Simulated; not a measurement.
NbO2:
```xyz
6
Lattice="4.9678 0.0000 0.0000 0.0000 4.9678 0.0000 0.0000 0.0000 2.9122" Properties=species:S:1:pos:R:3 pbc="T T T"
Nb     2.4839     2.4839     1.4561
Nb     0.0000     0.0000     0.0000
O      3.5337     3.5337     0.0000
O      1.4341     1.4341     0.0000
O      3.9180     1.0498     1.4561
O      1.0498     3.9180     1.4561
```

Relaxed with PBE. Special points in fractions of this cell's reciprocal vectors: Γ (0.000, 0.000, 0.000); X (0.000, 0.500, 0.000); M (0.500, 0.500, 0.000); Z (0.000, 0.000, 0.500); R (0.000, 0.500, 0.500); A (0.500, 0.500, 0.500).

Question: List the band energies nearest the Fermi level at these points for PBE (plane waves, PAW).

Answer: In eV from the Fermi level; about four levels below and three above (degenerate sets whole), none deeper than 8.9 eV; points with the same levels are listed once.

```csv
k,below,above
Γ,-3.30 -2.71 -1.37 -1.09,0.27 1.10 1.10
X,-3.40 -3.40 -0.52 -0.52,1.82 1.82 1.93 1.93
M,-3.60 -3.60 -1.30 -1.30,1.15 1.15 2.27 2.27
Z,-4.89 -4.89 -3.84 -3.84,1.12 1.12 1.24 1.24
R,-3.76 -3.76 -0.48 -0.48,1.90 1.90 3.11 3.11
A,-4.12 -4.12 -3.34 -3.34,0.71 0.71 0.83 0.83
```

Space group P4_2/mnm (rutile). Its axis ratio c/a = 0.59 departs by over 6 % from that of the usual cell of this phase: another minimum, or an error of the functional. The PBE relaxation kept the symmetry of its start; its stability against distortions is not shown here. The run is not spin-polarised. Scalar-relativistic: spin–orbit coupling is off unless named, which matters more the heavier the elements.

Potentials: the later of the program's two PAW sets.
